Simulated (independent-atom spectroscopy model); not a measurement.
**X-ray reflectivity of ZnSe / Ru / SiO₂**

Simulated: specular X-ray reflectivity by Parratt recursion with Névot-Croce roughness and Henke factors; no beam divergence or background; θ is the grazing angle of incidence, not 2θ. Photon energy 8047.8 eV; layers from the top.

| layer | density (g/cm³) | thickness (nm) | roughness of its top (nm) |
| --- | --- | --- | --- |
| ZnSe | 4.51 | 5.47 | 0.35 |
| Ru | 10.59 | 2.72 | 0.68 |
| SiO₂ | 2.2 | substrate | 0.82 |

| θ (°) | log₁₀ R |
| --- | --- |
| 0.1 | -0.01 |
| 0.15 | -0.02 |
| 0.2 | -0.03 |
| 0.25 | -0.12 |
| 0.3 | -0.23 |
| 0.35 | -0.40 |
| 0.4 | -0.63 |
| 0.45 | -0.93 |
| 0.5 | -1.29 |
| 0.55 | -1.67 |
| 0.6 | -1.90 |
| 0.65 | -1.92 |
| 0.7 | -1.87 |
| 0.75 | -1.86 |
| 0.8 | -1.90 |
| 0.85 | -1.99 |
| 0.9 | -2.13 |
| 0.95 | -2.32 |
| 1 | -2.56 |
| 1.05 | -2.88 |
| 1.1 | -3.30 |
| 1.15 | -3.84 |
| 1.2 | -4.30 |
| 1.25 | -4.10 |
| 1.3 | -3.88 |
| 1.35 | -3.79 |
| 1.4 | -3.79 |
| 1.45 | -3.86 |
| 1.5 | -3.98 |
| 1.55 | -4.13 |
| 1.6 | -4.28 |
| 1.65 | -4.40 |
| 1.7 | -4.46 |
| 1.75 | -4.51 |
| 1.8 | -4.56 |
| 1.85 | -4.64 |
| 1.9 | -4.77 |
| 1.95 | -4.94 |
| 2 | -5.17 |
| 2.05 | -5.41 |

The reflectivity stays below one half from 0.35° on. Away from its ends the grid shows 2 minima deeper than 0.02 in log₁₀ R, and log₁₀ R is -5.4 at 2.05°.
